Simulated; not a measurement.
AlAs in space group P6_222 (No. 180; Al on 3d, As on 3c) at seven volumes, plane-wave PAW HSE06, shape and atoms relaxed at each. One row is withheld.

```tsv
V (Å³/atom)	P (GPa)	gap on the k-mesh (eV)
18.653	9.63	1.20
19.268	5.91	1.23
19.882	2.72	1.26
20.497	0.00	1.29
21.112	?	?
21.727	-4.31	1.17
22.342	-6.00	0.94
```

### Question
Fit the shown pressures and predict the withheld one.

### Answer
P = (3/2)B₀(x^(7/2) − x^(5/2))[1 + (3/4)(B′ − 4)(x − 1)] with x = (V₀/V)^(2/3). Least squares on the six rows gives V₀ = 20.498 Å³/atom, B₀ = 83.6 GPa, B′ = 4.24. At V = 21.112, x = 0.9805 and P = -2.32 GPa. The run itself gave -2.32 GPa.

### Question
Do the same for the gap.

### Answer
A parabola in y = ln(V/V₀) gives E_g = 1.27 + (-1.3)y + (-25)y² eV; at y = 0.0295 that is 1.21 eV. The run gave 1.30 eV, so one smooth curve does not hold; the edges may move to other bands or points.

The cell is a constructed one: a structure type filled with these elements; neither database checked (COD, Materials Project) lists it. It is not the phase usual at ambient conditions (space group No. 216). The HSE06 relaxation kept the symmetry of its start; whether a distortion lowers the energy is not shown. Scalar-relativistic: spin–orbit coupling is off unless named, which matters more the heavier the elements.

Potentials: the later of the program's two PAW sets.
